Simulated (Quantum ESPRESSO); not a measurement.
K$_{3}$Na(SeO$_{4}$)$_{2}$, space group P-3m1 (No. 164):

```yaml
crystal:
  lattice:
    - [5.81410, 0.00000, 0.00000]
    - [-2.90705, 5.03516, 0.00000]
    - [0.00000, 0.00000, 7.45643]
  atoms:
    - { symbol: K, position: [0.00000, 0.00000, 0.50000] }
    - { symbol: K, position: [0.66667, 0.33333, 0.16124] }
    - { symbol: K, position: [0.33333, 0.66667, 0.83876] }
    - { symbol: Na, position: [0.00000, 0.00000, 0.00000] }
    - { symbol: Se, position: [0.66667, 0.33333, 0.72144] }
    - { symbol: Se, position: [0.33333, 0.66667, 0.27856] }
    - { symbol: O, position: [0.35933, 0.17966, 0.80236] }
    - { symbol: O, position: [0.64067, 0.82034, 0.19764] }
    - { symbol: O, position: [0.82034, 0.17966, 0.80236] }
    - { symbol: O, position: [0.17967, 0.82034, 0.19764] }
    - { symbol: O, position: [0.82033, 0.64067, 0.80236] }
    - { symbol: O, position: [0.17966, 0.35933, 0.19764] }
    - { symbol: O, position: [0.33333, 0.66667, 0.49787] }
    - { symbol: O, position: [0.66667, 0.33333, 0.50213] }
```
Geometry: a computed entry of the Materials Project; it was not checked against measured cells. It is K3Na(SeO4)2 in P-3m1; whether this form has been observed was not checked. Stability against distortions was not tested. Forces on the atoms reach 1.02 eV/Å at this level.

```csv
site,Wyckoff letter,site symmetry
K1,b,-3m
K2,d,3m
Na,a,-3m
Se,d,3m
O1,i,m
O2,d,3m
```

Cores are frozen. Against all-electron runs on small test molecules, this scheme's |Vzz| missed by +10 % on K, −2 to +6 % on O. Na, Se had no test against all-electron runs.

Problem. Where does symmetry force the field gradient to vanish or to be axial, and what does PBE PAW (JTH datasets; density from pw.x of a modified build of Quantum ESPRESSO, gradients reconstructed from it by a script) give?

Solution. 
```
site                                by symmetry  Vzz (a.u.)   η_Q
----  -----------------------------------------  ----------  ----
K1    axial, η = 0 (an axis of order 3 or more)      -0.184  0.00
K2    axial, η = 0 (an axis of order 3 or more)  under 0.02     –
Na    axial, η = 0 (an axis of order 3 or more)      -0.025  0.00
Se    axial, η = 0 (an axis of order 3 or more)      -0.245  0.00
O1                                    η is free       1.738  0.00
O2    axial, η = 0 (an axis of order 3 or more)       1.834  0.00
```
